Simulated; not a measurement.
SnSe (rock salt)

```xyz
4
Lattice="4.2074 2.4291 6.8691 0.0000 2.4291 6.8691 0.0000 -2.4291 3.4346" Properties=species:S:1:pos:R:3 pbc="T T T"
Sn     0.0000     0.0000     5.1518
Sn     2.1037     1.2146     8.5864
Se     0.0000     0.0000     0.0000
Se     2.1037     3.6437    10.3037
```

The atoms are displaced by Q × the pattern below, of wave vector X = (0.5, 0.5, 0.0), at fixed cell (Q in Å). By its forces on this mesh it is no single normal mode but a mixture. (q is in reciprocal vectors of the primitive cell; the cell shown is doubled to hold the pattern.)

```csv
atom,x,y,z
Sn1,0.000,0.072,0.052
Sn2,0.000,-0.072,-0.052
Se3,0.000,0.814,0.581
Se4,0.000,-0.814,-0.581
```

Computed with PBEsol (plane waves to 420 eV, PAW, scalar-relativistic). k mesh 10×10×10 (Γ-centred), Fermi-Dirac smearing 0.05 eV. E stands for the smeared free energy. SnSe was relaxed with its symmetry unable to fall. The relaxation of SnSe began in P3_121 and ended in this group. This is one of several known forms of SnSe; the measured ambient cells at hand have space group No. 62. The zero of ΔE is the undisplaced structure.

```csv
Q (Å),ΔE (meV/cell)
-0.180,64.9
-0.150,45.1
-0.120,28.9
-0.090,withheld
-0.060,7.1
-0.030,1.8
0.000,0.0
0.030,1.8
0.060,7.1
0.090,withheld
0.120,28.9
0.150,45.1
0.180,64.9
```

### Question
Fit an even polynomial form (powers 2, 4) to the given rows and predict ΔE at Q = -0.090.

### Answer
Least squares on the 11 given rows: ΔE = (2005)·Q² + (-49.50)·Q⁴, in meV/cell with Q in Å; root-mean-square residual 0.05 meV/cell. At -0.090 the fit gives 16.2 meV/cell; the calculation gives 16.2 meV/cell, the same to the digits shown. The quadratic term alone would give 16.2 meV/cell. Over this range the quartic term is no larger than about the residual, so these rows don't settle its size or sign: the scan is harmonic to within its noise.

(A displaced cell: forces are minus the slopes of the energy, force constants its curvatures, and phonons follow from these.)
